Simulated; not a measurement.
Q: Ni₃Ge (Cu3Au type, space group No. 221) is relaxed with plane-wave PAW r²SCAN. What lattice parameters of the conventional cell result?

A: a = 3.533 Å.

Q: Is it a metal or does it have a gap at this level?

A: No gap at this level.

Space group Pm-3m (Cu3Au type). The first step of the workflow began from a Materials Project structure, measured or hypothetical; the Crystallography Open Database copy checked does not list it. Its standing as an ambient phase is unchecked. Symmetry was held in the r²SCAN relaxation; whether a distortion lowers the energy is not shown. The run is not spin-polarised. Spin–orbit coupling is left out wherever it is not named.

Potentials: the later of the program's two PAW sets.
